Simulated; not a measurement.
Given:

K2FeCoC6N6:
```yaml
crystal:
  lattice:
    - [0.00000, 4.96838, 4.96838]
    - [4.96838, 0.00000, 4.96838]
    - [4.96838, 4.96838, 0.00000]
  atoms:
    - { symbol: K, position: [0.75000, 0.75000, 0.75000] }
    - { symbol: K, position: [0.25000, 0.25000, 0.25000] }
    - { symbol: Fe, position: [0.00000, 0.00000, 0.00000] }
    - { symbol: Co, position: [0.50000, 0.50000, 0.50000] }
    - { symbol: C, position: [0.81307, 0.18693, 0.81307] }
    - { symbol: C, position: [0.18693, 0.81307, 0.18693] }
    - { symbol: C, position: [0.81307, 0.18693, 0.18693] }
    - { symbol: C, position: [0.18693, 0.81307, 0.81307] }
    - { symbol: C, position: [0.81307, 0.81307, 0.18693] }
    - { symbol: C, position: [0.18693, 0.18693, 0.81307] }
    - { symbol: N, position: [0.30531, 0.69469, 0.69469] }
    - { symbol: N, position: [0.69469, 0.30531, 0.30531] }
    - { symbol: N, position: [0.69469, 0.30531, 0.69469] }
    - { symbol: N, position: [0.30531, 0.69469, 0.30531] }
    - { symbol: N, position: [0.69469, 0.69469, 0.30531] }
    - { symbol: N, position: [0.30531, 0.30531, 0.69469] }
```
The run is spin-polarised; directions of the spins, atom by atom: 0 0 0 ↓ 0 0 0 0 0 0 0 0 0 0 0 0.

This is the PBEsol-relaxed structure.

Question: All from the unnamed program at the PBEsol level (PAW), unless another level is named. Give the electronic character.

Answer: metallic (no gap).

Question: Next, the density of states at the Fermi level?

Answer: 0.68 states/eV per atom (mean over ±0.08 eV).

Question: Next, the formation energy from the elements (no fitted shifts)?

Answer: -27 meV/atom.

Space group Fm-3m. The first step of the workflow began from a Materials Project structure, measured or hypothetical; the Crystallography Open Database files this formula in space group No. 225, but the cells were not matched. Whether it is the stable phase at ambient conditions was not checked. The cell was relaxed with PBEsol under the symmetry of its start; its stability against distortions is not shown here. The final state is ferromagnetic with low-spin cobalt (1 μB per cell). Both collinear starts, run on coarse meshes, ended in this same state, apart from a flip of all spins. High-spin Co(II), which is expected for cobalt bound to the nitrogen ends of cyanide, was not compared, so the metallic character, density of states and formation energy hold for the low-spin state only. No Hubbard U is applied. The references are the lowest solids computed at this level, not always the standard phases (solids in place of the gases).

Potentials: the later of the program's two PAW sets.
